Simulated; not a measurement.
Given:

MoIr:
```cif
data_Ir4Mo4
_chemical_formula_sum 'Ir4 Mo4'
_space_group_name_H-M_alt 'Fm-3m'
_space_group_IT_number 225
_space_group_name_Hall '-F 4 2 3'
_cell_length_a 5.11840
_cell_length_b 5.11840
_cell_length_c 5.11840
_cell_angle_alpha 90.000
_cell_angle_beta 90.000
_cell_angle_gamma 90.000
loop_
_atom_site_label
_atom_site_type_symbol
_atom_site_symmetry_multiplicity
_atom_site_Wyckoff_symbol
_atom_site_fract_x
_atom_site_fract_y
_atom_site_fract_z
_atom_site_occupancy
Ir1 Ir 4 a 0.00000 0.00000 0.00000 1
Mo1 Mo 4 b 0.50000 0.50000 0.50000 1
```
(The calculation used a cell of 2 atoms; values per cell refer to that cell.)

This is the PBEsol-relaxed structure.

All from plane-wave PAW PBEsol, unless another level is named. Estimate the formation energy from the elements (no fitted shifts).

0.83 eV/atom.

What about the density of states at the Fermi level?

1.2 states/eV per atom (mean over ±0.08 eV).

The start of the workflow was typed in or built on a structure type; neither database checked (COD, Materials Project) lists it. COD files the formula under space group No. 51. Whether it is the stable phase at ambient conditions was not checked. The cell was relaxed with PBEsol under the symmetry of its start. At this level the phase is mechanically unstable. The run is not spin-polarised. Its formation energy is positive at this level, so the cell may be metastable or incomplete. The references are the lowest solids computed at this level, not always the standard phases. Scalar-relativistic: spin–orbit coupling is off unless named, which matters more the heavier the elements.

Potentials: the earlier of the program's two PAW sets. The files were generated under PBE; for other functionals the program regenerates the frozen cores, and for LDA and PBEsol the local potential too.
